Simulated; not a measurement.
hypothetical CeO2 (CdI2 type)

```
CELL_PARAMETERS angstrom
      3.56734     0.00000     0.00000
     -1.78367     3.08941     0.00000
      0.00000     0.00000     4.33426
ATOMIC_POSITIONS crystal
  Ce 0.00000 0.00000 0.00000
  O  0.33333 0.66667 0.20613
  O  0.66667 0.33333 0.79387
```

The slice is a (1 -1 0 0) plane (indices of the conventional cell) through the point (0.333, 0.667, 0.206) (fractional), spanned by u = [110] and v = [001] in vectors of this cell: u (3.57 Å) and v (4.33 Å, at 90° to u). It covers one period; positions are fractions (u, v).

The numbers are results of PBEsol-D3(BJ) (plane waves to 420 eV, PAW, scalar-relativistic), not measurements. k mesh 11×11×8. Near the nuclei the fields are pseudised (PAW); where an atom keeps semicore shells as valence, they peak there. CeO2 is run without spin polarisation. CeO2 was placed on the CdI2 prototype; in this space group it isn't among the measured cells at hand, so it is a hypothetical phase, unless it forms under other conditions; the measured ambient cells at hand have space group No. 225. CeO2 was relaxed with its symmetry unable to fall. The filling of the f shell was not checked against other fillings, so treat energies with care.

Q: Sketch the electrostatic potential energy of an electron, from the cell's mean on this plane as a map.

A: 
```
|xxxxxxxxxx::..              ..::xxxxxxxx|
|xxxxxxxxxx..                  ..xxxxxxxx|
|xxxxxxxxxx..                  ..xxxxxxxx|
|xxxxxxxx::                      ::xxxxxx|
|++======::                      ::======|
|****++==::                      ::==++**|
|****++==--..                  ..--==++**|
|****++++--::                  ::--++++**|
|******++==--::              ::--==++****|
|####****++==--::..      ..::--==++****##|
|########****++==----::----==++****######|
|%%%%########****++++++++++****########%%|
|%%%%%%%%%%######**********######%%%%%%%%|
|@@@@%%%%%%%%%%%%##########%%%%%%%%%%%%@@|
|@@@@@@@@@@%%%%%%%%%%%%%%%%%%%%%%@@@@@@@@|
|@@@@@@@@@@@@@@%%%%%%%%%%%%%%@@@@@@@@@@@@|
|@@@@@@@@@@@@@@%%%%%%%%%%%%%%@@@@@@@@@@@@|
|@@@@@@@@@@@@@@%%%%%%%%%%%%%%@@@@@@@@@@@@|
|%%%%%%%%@@@@%%%%%%######%%%%%%@@@@%%%%%%|
|xxxxxxxx%%%%%%######**######%%%%%%xxxxxx|
|xxxxxxxxxx######**++++++**######xxxxxxxx|
|xxxxxxxxxx****++++======++++****xxxxxxxx|
|xxxxxxxxxx==++==--::::::--==++==xxxxxxxx|
|xxxxxxxxxxxx--::          ::--xxxxxxxxxx|
```
Scale: ten equal steps from 2.00 (start of ' ') to 10.32 (end of '@'), in the order ' .:-=+*#%@'. Values: electrostatic potential energy of an electron, from the cell's mean, in eV. The map has 20 points along u (two characters each, u = 0 at the left) and 24 along v (v = 0 in the bottom row). Points within 0.9 Å of a nucleus are blanked (x), as the pseudised field means little there. Values under 2 eV are set to 2. The zero, the cell's mean, hangs on the PAW cores.
